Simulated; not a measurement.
Relaxed-ion elastic tensor of IrOs3 (Cu3Au type, Pm-3m) in GPa (Voigt order), plane-wave PAW r²SCAN; density 22.49 g/cm³, 14.08 Å³ per atom.

```
695  270  270  0.0  0.0  0.0
270  695  270  0.0  0.0  0.0
270  270  695  0.0  0.0  0.0
0.0  0.0  0.0  341  0.0  0.0
0.0  0.0  0.0  0.0  341  0.0
0.0  0.0  0.0  0.0  0.0  341
```

Q: Is the crystal mechanically stable?

A: Yes: the smallest eigenvalue of C is 341 GPa.

Q: Work out the Voigt, Reuss and Hill averages.

A: K_V = 412, K_R = 412, K_H = 412; G_V = 289, G_R = 275, G_H = 282 GPa.

Q: Give Young's modulus, Poisson's ratio, Pugh's ratio and the universal anisotropy index.

A: E = 9KG/(3K + G) = 689 GPa; ν = 0.22; K/G = 1.46 (brittle by the Pugh limit of 1.75); A_U = 5G_V/G_R + K_V/K_R − 6 = 0.27.

Q: Estimate the sound speeds and the Debye temperature.

A: v_l = √((K + 4G/3)/ρ) = 5920 m/s, v_t = √(G/ρ) = 3540 m/s, mean 3920 m/s; Θ = (h/k)(3n/4πV)^(1/3) v_m = 483 K.

Q: Give the Zener ratio and Young's modulus along [100], [110] and [111].

A: A = 2C44/(C11 − C12) = 1.60; 1/E = S11 − 2(S11 − S12 − S44/2)Γ with Γ = 0, 1/4, 1/3 gives 544, 717, 801 GPa.

Q: Solve the Christoffel equation for the three sound speeds along [100], [110], [111].

A: Eigenvalues of C_ijkl n_j n_l equal ρv². In km/s, slowest first: [100] 3.89, 3.89, 5.56; [110] 3.07, 3.89, 6.05; [111] 3.37, 3.37, 6.21.

The start of the workflow was typed in or built on a structure type; neither database checked (COD, Materials Project) lists it. Whether it is the stable phase at ambient conditions was not checked. Symmetry was held in the r²SCAN relaxation; its stability against distortions is not shown here. The run is not spin-polarised. As this level gives no gap, shear constants depend on the k-mesh and smearing (Fermi–Dirac, 0.1 eV here). Scalar-relativistic: spin–orbit coupling is off unless named, which matters more the heavier the elements.

Potentials: the earlier of the program's two PAW sets. The files were generated under PBE; for other functionals the program regenerates the frozen cores, and for LDA and PBEsol the local potential too.
